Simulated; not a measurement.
# Ba$_{2}$InOsO$_{6}$: computed property card

Ba$_{2}$InOsO$_{6}$:
```cif
data_Ba4In2O12Os2
_chemical_formula_sum 'Ba4 In2 Os2 O12'
_space_group_name_H-M_alt 'P 1'
_space_group_IT_number 1
_cell_length_a 5.82404
_cell_length_b 5.82404
_cell_length_c 8.23107
_cell_angle_alpha 90.000
_cell_angle_beta 90.000
_cell_angle_gamma 90.000
loop_
_space_group_symop_operation_xyz
  'x, y, z'
loop_
_atom_site_label
_atom_site_type_symbol
_atom_site_fract_x
_atom_site_fract_y
_atom_site_fract_z
_atom_site_occupancy
Ba1 Ba 0.00000 0.50000 0.25000 1
Ba2 Ba 0.00000 0.50000 0.75000 1
In1 In 0.00000 0.00000 0.50000 1
Os1 Os 0.00000 0.00000 0.00000 1
O1 O 0.73918 0.73918 0.50000 1
O2 O 0.26082 0.26082 0.50000 1
O3 O 0.26082 0.73918 0.50000 1
O4 O 0.73918 0.26082 0.50000 1
O5 O 0.00000 0.00000 0.23931 1
O6 O 0.00000 0.00000 0.76069 1
Ba3 Ba 0.50000 0.00000 0.75000 1
Ba4 Ba 0.50000 0.00000 0.25000 1
In2 In 0.50000 0.50000 0.00000 1
Os2 Os 0.50000 0.50000 0.50000 1
O7 O 0.23918 0.23918 0.00000 1
O8 O 0.76082 0.76082 0.00000 1
O9 O 0.76082 0.23918 0.00000 1
O10 O 0.23918 0.76082 0.00000 1
O11 O 0.50000 0.50000 0.73931 1
O12 O 0.50000 0.50000 0.26069 1
```
The run is spin-polarised; directions of the spins, atom by atom: 0 0 0 ↑ 0 0 0 0 0 0 0 0 0 ↓ 0 0 0 0 0 0.

Space group Fm-3m (No. 225); conventional cell a = b = c = 8.235 Å, α = β = γ = 90.00°.

Method: plane-wave PAW r²SCAN. Structure relaxed to zero pressure with the same functional. Other levels are named where they apply.

### Cell and energy

```
Item                                                           Value
-----------------------------------------------------  -------------
Volume per atom                                             13.96 Å³
Density                                                   8.04 g/cm³
Formation energy from the elements (no fitted shifts)  -2.20 eV/atom
```

### Electronic structure

```
Item                                                                   Result
----------------------------------------  -----------------------------------
Band gap                                                   1.17 eV (indirect)
Valence-band maximum                                                     at M
Conduction-band minimum                                                  at Z
Smallest direct gap on the standard path                              1.39 eV
Electron effective mass                   1.4, 1.4, 7.8 mₑ (principal values)
Hole effective mass                        1.3, 1.3, 17 mₑ (principal values)
```

### Magnetism

```
Item                       Result
--------------  -----------------
Magnetic order  antiferromagnetic
Net moment       0.00 μB per atom
```

### Mechanics

```
Quantity                                Value
----------------------------------  ---------
Bulk modulus (Birch–Murnaghan fit)  1610 kbar
Pressure derivative B′                    4.8
```

### Charges

```
Property                                        Result
-------------  ---------------------------------------
Bader charges  Ba +1.59, In +2.03, Os +2.33, O -1.26 e
```

The first step of the workflow began from a Materials Project structure, measured or hypothetical; the Crystallography Open Database copy checked does not list it. Its standing as an ambient phase is unchecked. Symmetry was held in the r²SCAN relaxation, as lowered by the spin order; its stability against distortions is not shown here. Spin order of the final state: antiferromagnetic, chosen from 3 collinear starts compared on coarse meshes (ties went to the first, and starts can fall back to one state), not a proven ground state. Other orbital occupations within this spin state were not tried. No Hubbard U is applied. Point labels and valley counts follow the cell and symmetry of the run, lower than the named group. The references are the lowest solids computed at this level, not always the standard phases (solids in place of the gases). Spin–orbit coupling is left out wherever it is not named.

Potentials: the later of the program's two PAW sets.
